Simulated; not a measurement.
ZnTe:
```
CELL_PARAMETERS angstrom
      4.35953     0.00000     0.00000
     -2.17977     3.77547     0.00000
      0.00000     0.00000     7.17169
ATOMIC_POSITIONS crystal
  Zn 0.33333 0.66667 0.00059
  Zn 0.66667 0.33333 0.50059
  Te 0.33333 0.66667 0.37441
  Te 0.66667 0.33333 0.87441
```

Relaxed with PBE. Special points in fractions of this cell's reciprocal vectors: Γ (0.000, 0.000, 0.000); M (0.500, 0.000, 0.000); K (0.333, 0.333, 0.000); A (0.000, 0.000, 0.500); L (0.500, 0.000, 0.500); H (0.333, 0.333, 0.500).

Question: List the band energies nearest the valence-band maximum at these points for PBE in a plane-wave PAW code.

Answer: In eV from the valence-band maximum; about four levels below and three above (degenerate sets whole), none deeper than 8.9 eV; points with the same levels are listed once.

```
k                        below                          above
-  ---------------------------  -----------------------------
Γ  -0.88 -0.88 -0.10 0.00 0.00            1.10 1.55 4.33 4.33
M      -3.06 -2.05 -1.67 -0.87                 2.18 2.74 4.12
K      -3.42 -2.23 -2.23 -2.04                 3.10 4.44 4.44
A      -0.48 -0.48 -0.48 -0.48  2.09 2.09 4.87 4.87 4.87 4.87
L      -1.61 -1.61 -1.53 -1.53            2.09 2.09 3.63 3.63
H      -2.83 -2.83 -1.29 -1.29            2.75 2.75 5.08 5.08
```

Space group P6_3mc (wurtzite). The first step of the workflow began from a Materials Project structure, measured or hypothetical; the Crystallography Open Database files this formula in space group No. 186, but the cells were not matched. It is not the phase usual at ambient conditions (space group No. 216). The PBE relaxation kept the symmetry of its start; its stability against distortions is not shown here. Scalar-relativistic: spin–orbit coupling is off unless named, which matters more the heavier the elements.

Potentials: the later of the program's two PAW sets.
